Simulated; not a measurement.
Monolayer CuCl2 (flat square MX2-type, P4/mmm in the vacuum cell, 6 atoms) is relaxed with DFT-r²SCAN+D4 with PAW potentials. What in-plane lattice constant results?

a = 6.352 Å; 0.00 Å between the outermost nuclei.

Electronic character: metallic. Work function: 6.88 eV. Magnetic order: antiferromagnetic. Net moment: 0.00 μB per atom. Bader charges: Cu +0.97, Cl -0.48 e.

The layer was typed in or built on a layer type; whether it exists free-standing was not checked. It is flat by the symmetry kept. The cell was relaxed with r²SCAN+D4 under the symmetry of its start, as lowered by the spin order; whether a distortion lowers the energy is not shown. Spin order of the final state: antiferromagnetic. A run set up as ferromagnetic also ended antiferromagnetic, so no ferromagnetic state was obtained to compare with, and this is not a proven ground state. Other orbital occupations within this spin state were not tried. No Hubbard U is applied. The compound may be a true metal, but semilocal functionals without U, or a wrong spin order, can also close a gap.

Potentials: the later of the program's two PAW sets.
